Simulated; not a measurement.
Q: WN in space group P-6m2 (No. 187; N on 1a, W on 1d) is relaxed with DFT-PBE with PAW potentials. What lattice parameters of the conventional cell result?

A: a = 2.865 Å, c = 2.908 Å.

Q: Is it a metal or does it have a gap at this level?

A: No gap at this level.

The workflow started from an entry of the Crystallography Open Database (COD), which files this formula under 2 space groups. Whether it is the stable phase at ambient conditions was not checked. Symmetry was held in the PBE relaxation; whether a distortion lowers the energy is not shown. The run is not spin-polarised. With an odd number of electrons in the cell and no spin polarisation, the count alone makes it a metal. Spin–orbit coupling is left out wherever it is not named.

Potentials: the later of the program's two PAW sets.
